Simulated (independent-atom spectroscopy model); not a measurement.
**X-ray reflectivity of Pt / NiO / Nb₂O₅ / Zr / GaN**

Simulated: specular X-ray reflectivity by Parratt recursion with Névot-Croce roughness and Henke factors; no beam divergence or background; θ is the grazing angle of incidence, not 2θ. Photon energy 6930.3 eV; layers from the top.

```
layer  density (g/cm³)  thickness (nm)  roughness of its top (nm)
   Pt            21.24            51.5                       0.48
  NiO             6.49            2.21                       0.74
Nb₂O₅             4.07            14.1                        0.7
   Zr             6.33            4.77                        0.9
  GaN             6.15       substrate                       0.77
```

```csv
θ (°),log₁₀ R
0.07,-0.01
0.09,-0.01
0.11,-0.02
0.13,-0.02
0.15,-0.02
0.17,-0.03
0.19,-0.03
0.21,-0.04
0.23,-0.04
0.25,-0.04
0.27,-0.05
0.29,-0.05
0.31,-0.06
0.33,-0.06
0.35,-0.07
0.37,-0.07
0.39,-0.08
0.41,-0.08
0.43,-0.09
0.45,-0.10
0.47,-0.11
0.49,-0.11
0.51,-0.12
0.53,-0.14
0.55,-0.15
0.57,-0.17
0.59,-0.19
0.61,-0.22
0.63,-0.25
0.65,-0.31
0.67,-0.39
0.69,-0.50
0.71,-0.62
0.73,-0.74
0.75,-0.85
0.77,-0.95
0.79,-1.04
0.81,-1.11
0.83,-1.21
0.85,-1.28
0.87,-1.33
0.89,-1.43
0.91,-1.50
0.93,-1.51
0.95,-1.59
0.97,-1.69
0.99,-1.71
1.01,-1.73
1.03,-1.82
1.05,-1.91
1.07,-1.90
1.09,-1.92
1.11,-2.03
1.13,-2.11
1.15,-2.07
1.17,-2.09
1.19,-2.22
1.21,-2.29
1.23,-2.25
1.25,-2.26
```

The reflectivity stays below one half from 0.65° on. Away from its ends the grid shows 2 minima deeper than 0.02 in log₁₀ R, and log₁₀ R is -2.3 at 1.25°. Above the critical angle this step would barely resolve the fastest fringes.
